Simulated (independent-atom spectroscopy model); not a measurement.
Calculated for a thin film: kinematic factor at the mean atomic weight, Rutherford cross section in the laboratory frame with L'Ecuyer screening, area = atoms × cross section. Energy loss, isotope splitting and nuclear resonances are left out, resolution is ideal, and atoms about as light as the ion give no peak. Conditions: 3 MeV ⁷Li ions, scattering angle 165°.

Problem. Which composition gives this spectrum?

| energy (keV) | relative intensity |
| --- | --- |
| 1053 | 15.6 |
| 2497 | 100.0 |

In this model the signal per atom, relative to the largest, is 0.0390 for the peak at 1053, 1.00 for the peak at 2497.

A. SmAl₄
B. SmAl₃
C. Sm₂Al
D. Sm₃Al

Solution. A. Assignments: 1053 Al, 2497 Sm. Intensity over signal per atom gives Al 15.6/0.0390 ≈ 400, Sm 100.0/1.00 ≈ 100, in the ratio 4 : 1.
